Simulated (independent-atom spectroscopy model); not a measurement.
## X-ray reflectivity of ZrN / Si

Model calculation of the specular X-ray reflectivity by Parratt recursion with Névot-Croce roughness and Henke factors; no beam divergence or background; θ is the grazing angle of incidence, not 2θ. Photon energy 17479.3 eV; layers from the top.

```csv
layer,density (g/cm³),thickness (nm),roughness of its top (nm)
ZrN,6.16,10.4,0.61
Si,2.33,substrate,0.96
```

| θ (°) | log₁₀ R |
| --- | --- |
| 0.09 | -0.01 |
| 0.13 | -0.14 |
| 0.17 | -0.53 |
| 0.21 | -1.39 |
| 0.25 | -2.60 |
| 0.29 | -2.19 |
| 0.33 | -2.29 |
| 0.37 | -2.76 |
| 0.41 | -3.48 |
| 0.45 | -3.45 |
| 0.49 | -3.36 |
| 0.53 | -3.57 |
| 0.57 | -4.02 |
| 0.61 | -4.36 |
| 0.65 | -4.35 |
| 0.69 | -4.41 |
| 0.73 | -4.65 |
| 0.77 | -4.98 |
| 0.81 | -5.18 |
| 0.85 | -5.27 |
| 0.89 | -5.41 |
| 0.93 | -5.64 |
| 0.97 | -5.89 |
| 1.01 | -6.07 |
| 1.05 | -6.23 |
| 1.09 | -6.42 |
| 1.13 | -6.64 |
| 1.17 | -6.86 |
| 1.21 | -7.06 |
| 1.25 | -7.25 |
| 1.29 | -7.47 |
| 1.33 | -7.69 |
| 1.37 | -7.91 |
| 1.41 | -8.13 |
| 1.45 | -8.35 |
| 1.49 | -8.58 |
| 1.53 | -8.81 |

The reflectivity stays below one half from 0.17° on. Away from its ends the grid shows 2 minima deeper than 0.02 in log₁₀ R, and log₁₀ R is -8.8 at 1.53°.
